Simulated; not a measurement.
# 35Cl NMR of the central transition in Ba₆LiNb₂IrCl₂O₁₂

Cell: a Materials Project structure (computed, not necessarily an observed phase), atoms as given.

```
Ba Li Nb Ir Cl O
1.0
     6.00184    0.00000    0.00000
    -2.99626    5.23695    0.00000
    -0.00412   -1.30184   15.35158
Ba Li Nb Ir Cl O
6 1 2 1 2 12
Direct
  0.68946 0.37986 0.63323
  0.65223 0.30562 0.21797
  0.33161 0.66440 0.36320
  0.30348 0.60796 0.09400
  0.62151 0.24400 0.96552
  0.37124 0.74241 0.77693
  0.79457 0.58793 0.82647
  0.97635 0.95350 0.18405
  0.05029 0.10105 0.81610
  0.98041 0.96086 0.99875
  0.34241 0.68562 0.57355
  0.66358 0.32831 0.42518
  0.81027 0.09333 0.09328
  0.65455 0.79241 0.24227
  0.89700 0.29274 0.77323
  0.13050 0.78554 0.24203
  0.14622 0.28630 0.24697
  0.14475 0.85960 0.89484
  0.89937 0.80064 0.73015
  0.71539 0.86105 0.89479
  0.14895 0.29606 0.93653
  0.28251 0.08997 0.09323
  0.39492 0.29094 0.77291
  0.82134 0.64615 0.07981
```

Atoms are numbered from 1 in the order listed; like atoms form one site, named after its first atom.

Method: Kohn–Sham DFT, PBE, plane waves and PAW, scalar-relativistic, 420 eV cutoff, Γ-centred 5×5×2 k-points, Fermi–Dirac smearing 0.02 eV.

35Cl has I = 3/2 and Q = -81.12 mb (Pyykkö 2018); at 16.4 T its Larmor frequency is ν₀ = 68.5 MHz. Only the quadrupole interaction is simulated: positions count from each site's isotropic chemical shift, and J coupling is left out, as are shift anisotropy and dipolar coupling, which fast spinning averages.

Problem. What does the 35Cl spectrum (fast magic-angle spinning) show for each site?

Solution. 

| site | first shell | C_Q (MHz) | η | P_Q (MHz) | δ_QIS (ppm) | breadth (kHz) |
| --- | --- | --- | --- | --- | --- | --- |
| Cl11 | 5 Ba at 3.12–3.67 Å | -1.34 | 0.32 | 1.37 | -9.96 | 1.57 |
| Cl12 | 5 Ba at 3.18–3.65 Å | -1.48 | 0.87 | 1.66 | -14.7 | 2.25 |

δ_QIS = −(ν_Q²/30ν₀²)[I(I+1) − 3/4](1 + η²/3) × 10⁶ ppm with ν_Q = 3|C_Q|/[2I(2I−1)]; it falls as 1/B₀² in ppm, and the breadth as 1/B₀ in kHz.

The largest force is 0.5 eV/Å, so the atoms aren't at the calculated equilibrium and relaxing them would move these values. Without spin–orbit coupling (the program notes it for Ba) the gradients can shift by some per cent, and by up to a factor of two, as the program warns.

Hardware: 2 threads of Intel Xeon Processor @ 2.50GHz (Skylake/Cascade Lake) (x86_64; 62 cores open to the job, memory cap 5.0 GiB, no GPU), a shared host with a load of 0.9 a core. Wall time 7.8 min, CPU time 8.3 min, peak memory 1.7 GiB.
